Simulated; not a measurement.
Consider the following.

AlN:
```xyz
4
Lattice="3.0888 0.0000 0.0000 -1.5444 2.6750 0.0000 0.0000 0.0000 4.9431" Properties=species:S:1:pos:R:3 pbc="T T T"
Al     1.5444     0.8917     0.0178
Al     0.0000     1.7833     2.4893
N      1.5444     0.8917     3.0727
N      0.0000     1.7833     0.6011
```

This is the LDA-relaxed structure.

Question: All from DFT-LDA with PAW potentials, unless another level is named. Predict the largest static χ(2) component.

Answer: 8.4 pm/V.

Question: Give the static dielectric constant ε0 (ions relaxed, cell fixed).

Answer: 8.03 (xx = yy), 9.53 (zz).

Question: Give the Born charges (a third of the trace).

Answer: Al +2.58, N -2.58 e.

Question: Next, the electronic dielectric constant ε∞ (DFPT)?

Answer: 4.40 (xx = yy), 4.62 (zz).

Space group P6_3mc (wurtzite). Symmetry was held in the LDA relaxation; phonons on a q-mesh show no instability.

Potentials: the later of the program's two PAW sets.
